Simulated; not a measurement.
LaGaHO$_{2}$ in space group P4/mmm (No. 123; La on 1d, Ga on 1a, O on 2f, H on 1b) at seven volumes, the unnamed program at the PBE level (PAW), shape and atoms relaxed at each. One row is withheld.

| V (Å³/atom) | P (GPa) |
|---|---|
| 11.118 | 13.73 |
| 11.485 | 8.50 |
| 11.851 | 3.91 |
| 12.218 | 0.00 |
| 12.584 | -3.31 |
| 12.951 | -6.07 |
| 13.317 | ? |

### Question
Fit the shown pressures and predict the withheld one.

### Answer
Third-order Birch–Murnaghan: P = (3/2)B₀(x^(7/2) − x^(5/2))[1 + (3/4)(B′ − 4)(x − 1)] with x = (V₀/V)^(2/3). Least squares on the six rows gives V₀ = 12.221 Å³/atom, B₀ = 119.0 GPa, B′ = 4.23. At V = 13.317, x = 0.9444 and P = -8.53 GPa. The run itself gave -8.31 GPa.

The start of the workflow was typed in or built on a structure type; neither database checked (COD, Materials Project) lists it. Whether it is the stable phase at ambient conditions was not checked. The PBE relaxation kept the symmetry of its start; whether a distortion lowers the energy is not shown. Spin–orbit coupling is left out wherever it is not named.

Potentials: the earlier of the program's two PAW sets.
